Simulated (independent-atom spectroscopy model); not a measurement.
X-ray fluorescence of TaF₅

Material: TaF₅, density 5.557 g/cm³ (from a DFT-relaxed cell). Calculated with the Sherman equation for a thick sample under monochromatic light: primary fluorescence only, ideal detector. Only a fixed set of main lines is modelled (Kα, Kβ; from Sc Lℓ, Lη, Lα, Lβ1-4,6,15, Lγ1-3; from Gd Mα and Mβ, which are rough), and Siegbahn partners within 80 eV are merged at their weighted mean. Lines under 1 keV or 0.3 % are left out.

Conditions: 8.048 keV photons, incidence 30°, take-off 60° from the surface.

```
energy (keV)  assignment  relative intensity  depth (μm)
       1.709    Ta Mα1,2               100.0         1.1
       1.766       Ta Mβ                23.9        0.77
```

The depth is the 1/e sampling depth of each line in this geometry.

No peak is listed for F: its lines are not excited, lie outside the range or fall under the cut.
